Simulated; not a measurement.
With LDA in a plane-wave PAW code, Ti in the hexagonal phase (P6/mmm; Ti on 1a, Ti on 2d) relaxes to a = 4.451 Å, c = 2.770 Å.

Electronic character: metallic (no gap).

The bulk modulus is 128 GPa. The relaxed-ion elastic constants in GPa are C11 = 208, C12 = 101, C13 = 66.7, C33 = 264, C44 = 52.2. The elastic constants imply a Debye temperature near 456 K. The highest mode at Γ lies at 223 cm^-1.

This is a known high-pressure phase of the composition, computed here at zero pressure and temperature. The cell was relaxed with LDA under the symmetry of its start; of distortions, only those at the zone centre were tested. The run is not spin-polarised. As this level gives no gap, shear constants depend on the k-mesh and smearing (Fermi–Dirac, 0.1 eV here). As this level gives no gap, phonon frequencies hold no LO–TO term and depend on the k-mesh and smearing (Fermi–Dirac, 0.1 eV here). Axis ratios of metals converge slowly with the k-mesh, so a and c are less sure than the volume.

Potentials: the earlier of the program's two PAW sets. The files were generated under PBE; for other functionals the program regenerates the frozen cores, and for LDA and PBEsol the local potential too.
